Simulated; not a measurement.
A relaxation computed with an electronic-structure code, from input to last step.

```yaml
crystal:
  lattice:
    - [6.0618576382, 0.0, 0.0]
    - [0.0, 6.0618576382, 0.0]
    - [0.0, 0.0, 3.9044485746]
  atoms:
    - { symbol: Mg, position: [0.306, 0.306, 0.0] }
    - { symbol: Mg, position: [0.194, 0.806, 0.5] }
    - { symbol: Mg, position: [0.694, 0.694, 0.0] }
    - { symbol: Mg, position: [0.806, 0.194, 0.5] }
    - { symbol: Sc, position: [0.0, 0.0, 0.0] }
    - { symbol: Sc, position: [0.5, 0.5, 0.5] }
basis:
  ecutwfc: 420
kpoints:
  mp_grid: { grid: [4, 4, 4] }
hamiltonian:
  xc: pbe
scf:
  occupations: { method: gaussian, width: 0.1 }
  lower_state_search: "off"
output:
  forces: true
  stress: true
  eigenvalues: true
relax:
  adjacent_minimum: "off"
  f_tol: 0.04
  max_steps: 70
  cell: { stress_tol: 0.4 }
```

```bash
dft run input.yaml --threads 1 --pin off --max-ram 2560MiB --backend cpu --events-out ev --progress --plain --runs-dir out
```

The calculation used an electronic-structure code, DFT PBE, scalar-relativistic, plane waves, PAW.

Of 19 frames 10 are shown, positions in Å and forces in eV/Å; the SCF threshold varies from step to step. Steps run on the plane waves of an earlier cell, with a Pulay correction in the pressure. The basis is chosen afresh for the last frame, the zero of the energies, and at times for earlier ones too; energy and pressure step there, also at an unchanged geometry. Here that happened at step 16 (-42 meV/atom, 1.9 GPa); the frames before carry an error of that size.

```xyz
6
Lattice="6.0619 0.0000 0.0000 0.0000 6.0619 0.0000 0.0000 0.0000 3.9044" Properties=species:S:1:pos:R:3:forces:R:3 pbc="T T T" step=1 free_energy_over_end_meV_per_atom=768.97 pressure_GPa=13.89
Mg    1.8549    1.8549    0.0000   -0.4861   -0.4861    0.0000
Mg    1.1760    4.8859    1.9522    0.4861   -0.4861    0.0000
Mg    4.2069    4.2069    0.0000    0.4861    0.4861    0.0000
Mg    4.8859    1.1760    1.9522   -0.4861    0.4861    0.0000
Sc    0.0000    0.0000    0.0000    0.0000    0.0000    0.0000
Sc    3.0309    3.0309    1.9522    0.0000    0.0000    0.0000
6
Lattice="6.5896 0.0000 0.0000 0.0000 6.5896 0.0000 0.0000 0.0000 4.2851" Properties=species:S:1:pos:R:3:forces:R:3 pbc="T T T" step=3 free_energy_over_end_meV_per_atom=415.99 pressure_GPa=3.30
Mg    1.9954    1.9954    0.0000   -0.0830   -0.0830    0.0000
Mg    1.2994    5.2902    2.1425    0.0830   -0.0830    0.0000
Mg    4.5942    4.5942    0.0000    0.0830    0.0830    0.0000
Mg    5.2902    1.2994    2.1425   -0.0830    0.0830    0.0000
Sc    0.0000    0.0000    0.0000    0.0000    0.0000    0.0000
Sc    3.2948    3.2948    2.1425    0.0000    0.0000    0.0000
6
Lattice="6.8890 0.0000 0.0000 0.0000 6.8890 0.0000 0.0000 0.0000 4.4599" Properties=species:S:1:pos:R:3:forces:R:3 pbc="T T T" step=5 free_energy_over_end_meV_per_atom=374.42 pressure_GPa=0.03
Mg    2.0745    2.0745    0.0000   -0.0094   -0.0094    0.0000
Mg    1.3700    5.5190    2.2299    0.0094   -0.0094    0.0000
Mg    4.8145    4.8145    0.0000    0.0094    0.0094    0.0000
Mg    5.5190    1.3700    2.2299   -0.0094    0.0094    0.0000
Sc    0.0000    0.0000    0.0000    0.0000    0.0000    0.0000
Sc    3.4445    3.4445    2.2299    0.0000    0.0000    0.0000
6
Lattice="7.1040 0.0000 0.0000 0.0000 7.1040 0.0000 0.0000 0.0000 4.2781" Properties=species:S:1:pos:R:3:forces:R:3 pbc="T T T" step=7 free_energy_over_end_meV_per_atom=360.14 pressure_GPa=-0.49
Mg    2.0776    2.0776    0.0000   -0.0225   -0.0225    0.0000
Mg    1.4744    5.6296    2.1391    0.0225   -0.0225    0.0000
Mg    5.0264    5.0264    0.0000    0.0225    0.0225    0.0000
Mg    5.6296    1.4744    2.1391   -0.0225    0.0225    0.0000
Sc    0.0000    0.0000    0.0000    0.0000    0.0000    0.0000
Sc    3.5520    3.5520    2.1391    0.0000    0.0000    0.0000
6
Lattice="7.3684 0.0000 0.0000 0.0000 7.3684 0.0000 0.0000 0.0000 3.8927" Properties=species:S:1:pos:R:3:forces:R:3 pbc="T T T" step=9 free_energy_over_end_meV_per_atom=277.55 pressure_GPa=-0.92
Mg    2.0651    2.0651    0.0000   -0.0505   -0.0505    0.0000
Mg    1.6191    5.7493    1.9464    0.0505   -0.0505    0.0000
Mg    5.3033    5.3033    0.0000    0.0505    0.0505    0.0000
Mg    5.7493    1.6191    1.9464   -0.0505    0.0505    0.0000
Sc    0.0000    0.0000    0.0000    0.0000    0.0000    0.0000
Sc    3.6842    3.6842    1.9464    0.0000    0.0000    0.0000
6
Lattice="7.4828 0.0000 0.0000 0.0000 7.4828 0.0000 0.0000 0.0000 3.5111" Properties=species:S:1:pos:R:3:forces:R:3 pbc="T T T" step=11 free_energy_over_end_meV_per_atom=156.80 pressure_GPa=-0.47
Mg    2.0445    2.0445    0.0000   -0.1073   -0.1073    0.0000
Mg    1.6969    5.7859    1.7556    0.1073   -0.1073    0.0000
Mg    5.4382    5.4382    0.0000    0.1073    0.1073    0.0000
Mg    5.7859    1.6969    1.7556   -0.1073    0.1073    0.0000
Sc    0.0000    0.0000    0.0000    0.0000    0.0000    0.0000
Sc    3.7414    3.7414    1.7556    0.0000    0.0000    0.0000
6
Lattice="7.6700 0.0000 0.0000 0.0000 7.6700 0.0000 0.0000 0.0000 3.1277" Properties=species:S:1:pos:R:3:forces:R:3 pbc="T T T" step=13 free_energy_over_end_meV_per_atom=64.46 pressure_GPa=-0.02
Mg    2.0359    2.0359    0.0000   -0.0667   -0.0667    0.0000
Mg    1.7991    5.8710    1.5638    0.0667   -0.0667    0.0000
Mg    5.6341    5.6341    0.0000    0.0667    0.0667    0.0000
Mg    5.8710    1.7991    1.5638   -0.0667    0.0667    0.0000
Sc    0.0000    0.0000    0.0000    0.0000    0.0000    0.0000
Sc    3.8350    3.8350    1.5638    0.0000    0.0000    0.0000
6
Lattice="7.7065 0.0000 0.0000 0.0000 7.7065 0.0000 0.0000 0.0000 3.0693" Properties=species:S:1:pos:R:3:forces:R:3 pbc="T T T" step=15 free_energy_over_end_meV_per_atom=61.86 pressure_GPa=-0.04
Mg    2.0280    2.0280    0.0000   -0.0059   -0.0059    0.0000
Mg    1.8252    5.8812    1.5346    0.0059   -0.0059    0.0000
Mg    5.6785    5.6785    0.0000    0.0059    0.0059    0.0000
Mg    5.8812    1.8252    1.5346   -0.0059    0.0059    0.0000
Sc    0.0000    0.0000    0.0000    0.0000    0.0000    0.0000
Sc    3.8532    3.8532    1.5346    0.0000    0.0000    0.0000
6
Lattice="7.9048 0.0000 0.0000 0.0000 7.9048 0.0000 0.0000 0.0000 3.0547" Properties=species:S:1:pos:R:3:forces:R:3 pbc="T T T" step=17 free_energy_over_end_meV_per_atom=2.57 pressure_GPa=0.63
Mg    2.0768    2.0768    0.0000    0.0016    0.0016    0.0000
Mg    1.8756    6.0292    1.5274   -0.0016    0.0016    0.0000
Mg    5.8279    5.8279    0.0000   -0.0016   -0.0016    0.0000
Mg    6.0292    1.8756    1.5274    0.0016   -0.0016    0.0000
Sc    0.0000    0.0000    0.0000    0.0000    0.0000    0.0000
Sc    3.9524    3.9524    1.5274    0.0000    0.0000    0.0000
6
Lattice="8.0320 0.0000 0.0000 0.0000 8.0320 0.0000 0.0000 0.0000 3.0558" Properties=species:S:1:pos:R:3:forces:R:3 pbc="T T T" step=19 free_energy_over_end_meV_per_atom=0.00 pressure_GPa=-0.09
Mg    2.1116    2.1116    0.0000   -0.0012   -0.0012    0.0000
Mg    1.9044    6.1276    1.5279    0.0012   -0.0012    0.0000
Mg    5.9204    5.9204    0.0000    0.0012    0.0012    0.0000
Mg    6.1276    1.9044    1.5279   -0.0012    0.0012    0.0000
Sc    0.0000    0.0000    0.0000    0.0000    0.0000    0.0000
Sc    4.0160    4.0160    1.5279    0.0000    0.0000    0.0000
```

The start puts this composition into another compound's structure type, which needn't suit it. The cell swells from 23.9 to 32.9 Å³ an atom, so the end can be far from any stable crystal. At the end the space group is P4_2/mnm (tolerance 0.05 Å).

Time: 62 s on 1 thread of Intel(R) Xeon(R) 6975P-C (Granite Rapids) (shared host), peak memory 0.51 GiB.

The k mesh is coarse.